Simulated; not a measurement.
NaNbO$_{3}$ (cubic perovskite)

```
CELL_PARAMETERS angstrom
      3.94835     0.00000     0.00000
      0.00000     3.94835     0.00000
      0.00000     0.00000     3.94835
ATOMIC_POSITIONS crystal
  Na 0.00000 0.00000 0.00000
  Nb 0.50000 0.50000 0.50000
  O  0.50000 0.50000 0.00000
  O  0.00000 0.50000 0.50000
  O  0.50000 0.00000 0.50000
```

In this cell atom 5 (O, nearest neighbour Nb at 1.974 Å; its periodic images, 3.9 Å or more away, move with it) is moved by u·(1.000, 0.000, 0.000) + v·(0.000, 0.000, 1.000); the rest is frozen.

Computed with r2SCAN (plane waves to 500 eV, PAW, scalar-relativistic). k mesh 7×7×7 (Γ-centred), Fermi-Dirac smearing 0.05 eV. Energies are smeared free energies. NaNbO3 is run without spin polarisation. NaNbO3 was relaxed with its symmetry unable to fall. This is a high-temperature form of NaNbO3. The zero of ΔE is the undisplaced structure. Axes are in Å.

Q: Give the computed ΔE (meV/cell) at all points of the grid u = -0.490, -0.245, 0.000, 0.245, 0.490 by v = -0.490, -0.245, 0.000, 0.245, 0.490.

A: ΔE (meV/cell), with u across and v down:

```
v \ u   -0.490  -0.245  0.000  0.245  0.490
------  ------  ------  -----  -----  -----
-0.490    1055     594    464    594   1055
-0.245     594     206     98    206    594
0.000      464      98      0     98    464
0.245      594     206     98    206    594
0.490     1055     594    464    594   1055
```

(A displaced cell: forces are minus the slopes of the energy, force constants its curvatures, and phonons follow from these.)
